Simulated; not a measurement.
**Single-layer antireflection coatings**

Screening note. A quarter-wave layer cancels reflection when its index is the square root of the substrate's.

The reference row is Si. The reference is the substrate, in air, at normal incidence and 1550 nm. Its own row shows the bare surface.

Data:

Computed with a plane-wave PAW program. ε∞: PBEsol, linear response, mean over directions (which differ by under 30 %); gap: HSE06, on its own or a semilocal cell. Cells of the HSE06 gaps: its own cell for Si, K2S; the PBEsol cell for K2Te (anti-fluorite), K2Se (anti-fluorite).

Working rules: n = √ε∞; thickness = λ/4n; R = ((n_s − n²)/(n_s + n²))², n_s the substrate's index.

```tsv
crystal	ε∞	E_g (eV)	n	quarter wave (nm)	reflectance (%)
Si (diamond type), reference	13.3	1.14	3.647	106	32
K2Te (anti-fluorite)	3.54	3.02	1.881	206	0.02
K2S (anti-fluorite)	3.16	3.29	1.778	218	0.51
K2Se (anti-fluorite)	3.36	3.08	1.833	211	0.17
```

Runs started from generated or typed cells of the structure named: Si. Whether these are the forms stable at ambient conditions was not checked: K2Te (anti-fluorite); K2Se (anti-fluorite). Spin–orbit coupling is left out unless named; in separate runs it moves the gap by K2Te (anti-fluorite) −0.21 eV (PBEsol), K2Se (anti-fluorite) −0.09 eV (PBEsol).

Worked example:

Arithmetic for K2Te (anti-fluorite):

- n = √3.54 = 1.881
- quarter wave: 1550/(4 × 1.881) = 206 nm
- R = 100 × ((3.647 − 1.881²)/(3.647 + 1.881²))² = 0.02 %

Result:

In order of reflectance, lowest first: K2Te (anti-fluorite) (0.02 ± 0.17) ≈ K2Se (anti-fluorite) (0.17 ± 0.42) ≈ K2S (0.51 ± 0.72). The ± follows from allowances picked for this note (ε∞ 10 %, 0.075 % on the figure itself), carried to first order and added in quadrature, each row's own inputs moving alone; ≈ joins neighbours closer than their two ± added in quadrature.

The ideal index is √3.647 = 1.91.

Caveats:

ε∞ is the long-wavelength electronic value; dispersion raises indices towards the gap. Anisotropic crystals enter by their mean, and deposited films are often less dense. The ranking is optical only: K2S, K2Se and K2Te react with moisture, so bare films of them would not last in ordinary air. Where several phases of a formula are at hand, those over 0.1 eV/atom above the lowest were not drawn (by r²SCAN where it compared them, else by the largest value; a layered or molecular lowest phase counts only with a dispersion term); other phases could lie lower still. Crystals of Pb, Bi, Tl or Hg, those whose gap spin–orbit coupling moves by over 0.3 eV, and those of Te, I or Sb with no such test at hand were not drawn. Rows are a sample, mostly of low-index crystals, kept where two or more cut the reflection markedly; agreement with measurement did not enter. Limits of the draw: gap over 0.6 eV, ε∞ under 5.5 but for familiar substrates; for ε, a gap over 0.5 eV at its level, values under 300, no layered crystals; no unfamiliar magnets, and cubic perovskites only if shown or known to be stable. As a rule kept out of such tables: 4f compounds, open-shell compounds run without a Hubbard term, cells found unstable in the tests at hand, cells close to a higher symmetry, and runs set to a pressure or over 12 % in volume from the crystal's fullest run.
